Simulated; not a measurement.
LaAlO3:
```
LaAlO3
1.0
    3.73812     0.00000     0.00000
    0.00000     3.73812     0.00000
    0.00000     0.00000     3.73812
La Al O
1 1 3
Direct
  0.50000   0.50000   0.50000
  0.00000   0.00000   0.00000
  0.00000   0.50000   0.00000
  0.50000   0.00000   0.00000
  0.00000   0.00000   0.50000
```

Relaxed with LDA. Special points in fractions of this cell's reciprocal vectors: Γ (0.000, 0.000, 0.000); X (0.000, 0.500, 0.000); M (0.500, 0.500, 0.000); R (0.500, 0.500, 0.500).

Task: List the band energies nearest the valence-band maximum at these points for DFT-LDA with PAW potentials.

Result: In eV from the valence-band maximum; about four levels below and three above (degenerate sets whole), none deeper than 8.9 eV; points with the same levels are listed once.

```
k                                below           above
-  -----------------------------------  --------------
Γ  -1.54 -1.54 -1.54 -0.06 -0.06 -0.06  3.52 3.52 4.78
X              -1.71 -1.71 -1.11 -1.11  4.45 4.58 4.81
M              -1.53 -1.28 -1.28 -0.02  4.47 4.47 4.79
R           -1.49 -1.49 0.00 0.00 0.00  4.63 4.63 4.63
```

Space group Pm-3m (cubic perovskite). This is a known high-temperature phase of the composition, computed here at zero pressure and temperature. The cell was relaxed with LDA under the symmetry of its start. At this level the phase is dynamically unstable (imaginary phonons). Scalar-relativistic: spin–orbit coupling is off unless named, which matters more the heavier the elements.

Potentials: the earlier of the program's two PAW sets. The files were generated under PBE; for other functionals the program regenerates the frozen cores, and for LDA and PBEsol the local potential too.
